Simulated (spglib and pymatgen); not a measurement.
# OsO$_{2}$ in P4₂/mnm

Space group P4₂/mnm (No. 136); a = b = 4.4782 Å, c = 3.2091 Å, α = β = γ = 90.00°

| atom | site | symmetry | x | y | z |
|---|---|---|---|---|---|
| Os | 2a | m.mm | 0.0000 | 0.0000 | 0.0000 |
| O | 4f | m.2m | 0.3083 | 0.3083 | 0.0000 |

Problem. Expand the sites to the full conventional cell.

Solution. 6 atoms, in fractional coordinates:

```tsv
atom	x	y	z
Os	0.0000	0.0000	0.0000
Os	0.5000	0.5000	0.5000
O	0.1917	0.8083	0.5000
O	0.3083	0.3083	0.0000
O	0.6917	0.6917	0.0000
O	0.8083	0.1917	0.5000
```

Structure: Materials Project mp-996, relaxed with DFT. Analysis: spglib and pymatgen, 0.01 Å.
